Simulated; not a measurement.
With PBE in a plane-wave PAW code, YNi2 in the cubic Laves (MgCu2 type) structure (Fd-3m) relaxes to a = 7.187 Å. Its formation energy from the elements is -0.43 eV/atom, with no fitted shifts.

Electronic character: metallic (no gap). The magnetic state found is non-magnetic (starting moments vanished).

An equation-of-state fit gives a bulk modulus of 118 GPa.

The workflow started from an entry of the Crystallography Open Database (COD). Its standing as an ambient phase is unchecked. Symmetry was held in the PBE relaxation; whether a distortion lowers the energy is not shown. The workflow began spin-polarised and lost its moments. The references are the lowest solids computed at this level, not always the standard phases. Spin–orbit coupling is left out wherever it is not named.

Potentials: the later of the program's two PAW sets.
